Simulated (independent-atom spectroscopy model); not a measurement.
**X-ray reflectivity of CdTe / Si**

Simulated: specular X-ray reflectivity by Parratt recursion with Névot-Croce roughness and Henke factors; no beam divergence or background; θ is the grazing angle of incidence, not 2θ. Photon energy 10000 eV; layers from the top.

```tsv
layer	density (g/cm³)	thickness (nm)	roughness of its top (nm)
CdTe	5.3	16.7	0.82
Si	2.33	substrate	0.28
```

```tsv
θ (°)	log₁₀ R
0.1	-0.03
0.15	-0.05
0.2	-0.12
0.25	-0.34
0.3	-1.22
0.35	-1.76
0.4	-1.64
0.45	-2.19
0.5	-3.12
0.55	-2.53
0.6	-2.59
0.65	-3.24
0.7	-4.01
0.75	-3.25
0.8	-3.29
0.85	-3.93
0.9	-5.01
0.95	-3.89
1	-3.86
1.05	-4.40
1.1	-5.64
1.15	-4.48
1.2	-4.37
1.25	-4.76
1.3	-5.50
1.35	-5.00
1.4	-4.84
1.45	-5.07
1.5	-5.51
1.55	-5.39
1.6	-5.25
1.65	-5.38
1.7	-5.65
1.75	-5.68
1.8	-5.61
1.85	-5.68
1.9	-5.84
1.95	-5.92
2	-5.92
2.05	-5.97
```

The reflectivity stays below one half from 0.25° on. Away from its ends the grid shows 8 minima deeper than 0.02 in log₁₀ R, and log₁₀ R is -6.0 at 2.05°.
